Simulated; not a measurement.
LiTl:
```cif
data_LiTl
_chemical_formula_sum 'Tl1 Li1'
_space_group_name_H-M_alt 'P 1'
_space_group_IT_number 1
_cell_length_a 3.49951
_cell_length_b 3.49951
_cell_length_c 3.49951
_cell_angle_alpha 90.000
_cell_angle_beta 90.000
_cell_angle_gamma 90.000
loop_
_space_group_symop_operation_xyz
  'x, y, z'
loop_
_atom_site_label
_atom_site_type_symbol
_atom_site_fract_x
_atom_site_fract_y
_atom_site_fract_z
_atom_site_occupancy
Tl1 Tl 0.50000 0.50000 0.50000 1
Li1 Li 0.00000 0.00000 0.00000 1
```

Relaxed with PBE.

Q: Which orbitals make up the states near the Fermi level in plane-wave PAW PBE?

A: Within 0.5 eV of the Fermi level: Tl 6p 80 %, Tl 6s 12 %. Projections are on Löwdin-orthogonalised atomic valence shells; empty p or d shells of many metals are not among them.

Q: Tabulate the density of states.

A: States/eV per cell of 2 atoms, in 0.25 eV bins, energy from the Fermi level.

| E (eV) | total | Tl 6p | Tl 6s | Li 2s |
|---|---|---|---|---|
| -7.85 | 0.35 | 0.06 | 0.19 | 0.09 |
| -7.60 | 0.41 | 0.07 | 0.24 | 0.09 |
| -7.35 | 0.47 | 0.09 | 0.29 | 0.08 |
| -7.10 | 0.56 | 0.11 | 0.37 | 0.07 |
| -6.85 | 0.71 | 0.13 | 0.51 | 0.05 |
| -6.60 | 0.67 | 0.14 | 0.47 | 0.04 |
| -6.35 | 0.61 | 0.14 | 0.43 | 0.02 |
| -6.10 | 0.56 | 0.14 | 0.40 | 0.02 |
| -5.85 | 0.51 | 0.12 | 0.37 | 0.01 |
| -5.60 | 0.46 | 0.11 | 0.34 | 0.01 |
| -5.35 | 0.42 | 0.09 | 0.32 | 0.00 |
| -5.10 | 0.38 | 0.08 | 0.30 | 0.00 |
| -4.85 | 0.34 | 0.06 | 0.27 | 0.00 |
| -4.60 | 0.23 | 0.04 | 0.18 | 0.00 |
| -4.35 | 0.17 | 0.03 | 0.13 | 0.00 |
| -4.10 | 0.12 | 0.02 | 0.10 | 0.00 |
| -3.85 | 0.09 | 0.02 | 0.08 | 0.00 |
| -3.60 | 0.07 | 0.01 | 0.06 | 0.00 |
| -3.35 | 0.05 | 0.01 | 0.04 | 0.00 |
| -3.10 | 0.07 | 0.03 | 0.03 | 0.01 |
| -2.85 | 0.24 | 0.18 | 0.01 | 0.03 |
| -2.60 | 0.34 | 0.27 | 0.01 | 0.04 |
| -2.35 | 0.46 | 0.37 | 0.02 | 0.04 |
| -2.10 | 0.57 | 0.48 | 0.03 | 0.04 |
| -1.85 | 0.78 | 0.68 | 0.03 | 0.04 |
| -1.60 | 0.87 | 0.76 | 0.04 | 0.03 |
| -1.35 | 0.84 | 0.73 | 0.05 | 0.03 |
| -1.10 | 0.80 | 0.69 | 0.05 | 0.02 |
| -0.85 | 0.81 | 0.69 | 0.06 | 0.02 |
| -0.60 | 0.76 | 0.64 | 0.07 | 0.02 |
| -0.35 | 0.75 | 0.62 | 0.07 | 0.02 |
| -0.10 | 0.76 | 0.61 | 0.09 | 0.02 |
| 0.15 | 0.72 | 0.57 | 0.09 | 0.02 |
| 0.40 | 0.73 | 0.56 | 0.10 | 0.02 |
| 0.65 | 0.76 | 0.58 | 0.12 | 0.02 |
| 0.90 | 0.68 | 0.50 | 0.11 | 0.02 |
| 1.15 | 0.65 | 0.47 | 0.11 | 0.02 |
| 1.40 | 0.67 | 0.49 | 0.11 | 0.02 |
| 1.65 | 0.63 | 0.46 | 0.10 | 0.02 |
| 1.90 | 0.64 | 0.46 | 0.10 | 0.02 |
| 2.15 | 0.62 | 0.45 | 0.09 | 0.02 |
| 2.40 | 0.63 | 0.46 | 0.09 | 0.02 |
| 2.65 | 0.63 | 0.46 | 0.08 | 0.02 |
| 2.90 | 0.62 | 0.45 | 0.07 | 0.02 |
| 3.15 | 0.74 | 0.47 | 0.07 | 0.09 |
| 3.40 | 1.16 | 0.51 | 0.06 | 0.29 |
| 3.65 | 1.22 | 0.54 | 0.05 | 0.26 |
| 3.90 | 1.13 | 0.50 | 0.04 | 0.22 |
| 4.15 | 1.10 | 0.49 | 0.03 | 0.19 |
| 4.40 | 1.05 | 0.45 | 0.03 | 0.17 |
| 4.65 | 0.99 | 0.42 | 0.02 | 0.15 |

Space group Pm-3m (CsCl type). The workflow started from an entry of the Crystallography Open Database (COD). Whether it is the stable phase at ambient conditions was not checked. The cell was relaxed with PBE under the symmetry of its start; whether a distortion lowers the energy is not shown. Scalar-relativistic: spin–orbit coupling is off unless named, which matters more the heavier the elements.

Potentials: the later of the program's two PAW sets.
